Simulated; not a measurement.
SiGeBN:
```
SiGeBN
1.0
    1.62878     0.94038     5.42669
   -1.62878     0.94038     5.42669
    0.00000    -1.88076     5.42669
B N Ge Si
1 1 1 1
Direct
  0.01095   0.01095   0.01095
  0.11030   0.11030   0.11030
  0.49113   0.49113   0.49113
  0.63765   0.63765   0.63765
```

Relaxed with r²SCAN+D4. Special points in fractions of this cell's reciprocal vectors: Γ (0.000, 0.000, 0.000); T (0.500, 0.500, 0.500); H2 (0.813, 0.187, 0.500); H0 (0.500, -0.187, 0.187); L (0.500, 0.000, 0.000); S0 (0.343, -0.343, 0.000); S2 (0.657, 0.000, 0.343); F (0.500, 0.000, 0.500).

**Question.** List the band energies nearest the Fermi level at these points for r²SCAN+D4 in a plane-wave PAW code.

**Answer.** In eV from the Fermi level; about four levels below and three above (degenerate sets whole), none deeper than 8.9 eV; points with the same levels are listed once.

| k | below | above |
|---|---|---|
| Γ | -5.01 -5.01 -2.73 -1.65 | 0.79 0.79 4.23 4.23 |
| T | -7.87 -6.18 -5.00 -5.00 | 0.09 0.54 0.54 |
| H2 | -7.20 -5.51 -4.72 -3.19 | 1.30 2.11 3.46 |
| L | -6.61 -6.29 -5.41 -1.66 | 0.68 3.00 3.67 |
| S0 | -7.31 -5.41 -4.95 -3.24 | 1.23 2.73 3.20 |
| F | -5.47 -2.58 -1.17 -0.74 | 1.02 3.65 4.44 |

Space group R3m. The start of the workflow was typed in or built on a structure type; neither database checked (COD, Materials Project) lists it. Its standing as an ambient phase is unchecked. The cell was relaxed with r²SCAN+D4 under the symmetry of its start; whether a distortion lowers the energy is not shown. Its formation energy is positive at this level, so the cell may be metastable or incomplete. Spin–orbit coupling is left out wherever it is not named.

Potentials: the earlier of the program's two PAW sets. The files were generated under PBE; for other functionals the program regenerates the frozen cores, and for LDA and PBEsol the local potential too.
